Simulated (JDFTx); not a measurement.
An input for JDFTx (a modified build) (Li(110), linear PCM (GLSSA13), water, 1 M KF; bohr, hartree) and the course of its log:

```
lattice \
  8.1894305172 0.0000000000 0.0000000000 \
  0.0000000000 5.7908018465 0.0000000000 \
  0.0000000000 0.0000000000 41.7629473542
coords-type Lattice
ion Li 0.0000000000 0.0000000000 -0.1386588400 0
ion Li 0.5000000000 0.5000000000 -0.0693294200 0
ion Li 0.0000000000 0.0000000000 0.0000000000 0
ion Li 0.5000000000 0.5000000000 0.0693294200 0
ion Li 0.0000000000 0.0000000000 0.1386588400 0
ion-species pseudo/li_pbe_v1.4.upf
elec-cutoff 20 100
elec-ex-corr gga-PBE
coulomb-interaction Slab 001
coulomb-truncation-embed 0 0 0
kpoint-folding 6 8 1
elec-smearing Fermi 0.01
elec-n-bands 18
electronic-scf nIterations 100 energyDiffThreshold 1e-08
fluid LinearPCM
pcm-variant GLSSA13
fluid-solvent H2O
fluid-cation K+ 1
fluid-anion F- 1
fluid-minimize nIterations 400 knormThreshold 1e-11
wavefunction read vac.wfns
elec-initial-eigenvals vac.eigenvals
dump-name f0.$VAR
dump End State Ecomponents EigStats BandEigs Forces ElecDensity IonicPositions Fillings Kpoints Dtot FluidDebug BoundCharge FluidDensity
```

```
[one cycle in 5 is shown, and the last three; fluid-solver lines are left out]
	FillingsUpdate:  mu: -0.089346339  nElectrons: 15.000000
SCF: Cycle:  0   F: -36.177652823991103   dF: -1.172e-02   |Residual|: 1.135e-02   |deigs|: 4.352e-03
	FillingsUpdate:  mu: -0.003215751  nElectrons: 15.000000
SCF: Cycle:  5   F: -35.808085273312990   dF: +3.686e-01   |Residual|: 5.419e-02   |deigs|: 2.560e-02
	FillingsUpdate:  mu: -0.068908302  nElectrons: 15.000000
SCF: Cycle: 10   F: -36.184584246075566   dF: +5.040e-03   |Residual|: 8.830e-03   |deigs|: 9.858e-03
	FillingsUpdate:  mu: +0.000081286  nElectrons: 15.000000
SCF: Cycle: 15   F: -35.000461216791130   dF: -3.359e-02   |Residual|: 8.794e-02   |deigs|: 1.994e-03
	FillingsUpdate:  mu: -0.051501050  nElectrons: 15.000000
SCF: Cycle: 20   F: -36.197241632949790   dF: -8.524e-03   |Residual|: 6.252e-03   |deigs|: 9.742e-03
	FillingsUpdate:  mu: -0.047204946  nElectrons: 15.000000
SCF: Cycle: 25   F: -36.198110648577909   dF: -1.358e-03   |Residual|: 6.995e-03   |deigs|: 1.405e-02
	FillingsUpdate:  mu: -0.030229292  nElectrons: 15.000000
SCF: Cycle: 30   F: -36.195176626268470   dF: -6.912e-03   |Residual|: 1.401e-02   |deigs|: 5.086e-03
	FillingsUpdate:  mu: -0.040567392  nElectrons: 15.000000
SCF: Cycle: 35   F: -36.202258976255010   dF: -8.586e-03   |Residual|: 1.091e-02   |deigs|: 1.750e-02
	FillingsUpdate:  mu: -0.044012552  nElectrons: 15.000000
SCF: Cycle: 40   F: -36.207470992138234   dF: +1.183e-03   |Residual|: 1.145e-02   |deigs|: 1.017e-03
	FillingsUpdate:  mu: -0.049512901  nElectrons: 15.000000
SCF: Cycle: 45   F: -36.210363404054121   dF: +7.156e-04   |Residual|: 1.295e-02   |deigs|: 4.642e-03
	FillingsUpdate:  mu: -0.017568150  nElectrons: 15.000000
SCF: Cycle: 50   F: -36.179902754645681   dF: +1.997e-02   |Residual|: 2.050e-02   |deigs|: 1.285e-02
	FillingsUpdate:  mu: +0.000405360  nElectrons: 15.000000
SCF: Cycle: 55   F: -36.057849068261781   dF: +1.293e-02   |Residual|: 4.023e-02   |deigs|: 7.561e-04
	FillingsUpdate:  mu: -0.012507821  nElectrons: 15.000000
SCF: Cycle: 60   F: -36.157227261000507   dF: +1.634e-02   |Residual|: 2.858e-02   |deigs|: 6.009e-03
	FillingsUpdate:  mu: -0.055691303  nElectrons: 15.000000
SCF: Cycle: 65   F: -36.206328898185483   dF: -1.081e-03   |Residual|: 1.791e-02   |deigs|: 1.170e-02
	FillingsUpdate:  mu: -0.044690535  nElectrons: 15.000000
SCF: Cycle: 70   F: -36.152172170721201   dF: +2.653e-02   |Residual|: 3.143e-02   |deigs|: 4.709e-03
	FillingsUpdate:  mu: -0.046310703  nElectrons: 15.000000
SCF: Cycle: 75   F: -36.201105880651092   dF: +3.149e-02   |Residual|: 2.322e-02   |deigs|: 1.008e-02
	FillingsUpdate:  mu: -0.050679022  nElectrons: 15.000000
SCF: Cycle: 80   F: -36.207952688791359   dF: -7.351e-03   |Residual|: 2.490e-02   |deigs|: 1.224e-03
	FillingsUpdate:  mu: -0.052426422  nElectrons: 15.000000
SCF: Cycle: 85   F: -36.225536598508199   dF: +3.747e-03   |Residual|: 1.277e-02   |deigs|: 6.147e-03
	FillingsUpdate:  mu: -0.048905032  nElectrons: 15.000000
SCF: Cycle: 90   F: -36.226886714933940   dF: +5.979e-04   |Residual|: 1.168e-02   |deigs|: 1.501e-02
	FillingsUpdate:  mu: -0.063185174  nElectrons: 15.000000
SCF: Cycle: 95   F: -36.193726282622634   dF: +2.473e-02   |Residual|: 2.316e-02   |deigs|: 1.079e-02
	FillingsUpdate:  mu: -0.054142906  nElectrons: 15.000000
SCF: Cycle: 97   F: -36.229140326443456   dF: -1.396e-02   |Residual|: 1.104e-02   |deigs|: 1.098e-02
	FillingsUpdate:  mu: -0.054969686  nElectrons: 15.000000
SCF: Cycle: 98   F: -36.227489906401658   dF: +1.650e-03   |Residual|: 1.394e-02   |deigs|: 2.784e-03
	FillingsUpdate:  mu: -0.054678566  nElectrons: 15.000000
SCF: Cycle: 99   F: -36.226638048648589   dF: +8.519e-04   |Residual|: 1.470e-02   |deigs|: 4.455e-04
SCF: None of the convergence criteria satisfied after 100 iterations.
IonicMinimize: Iter:   0  F: -36.226638048648589  |grad|_K:  0.000e+00
IonicMinimize: Converged (|grad|_K<1.000000e-04).
```

This run gave no converged result. The electronic loop ended without meeting its threshold, so the last energy, levels and forces aren't results.
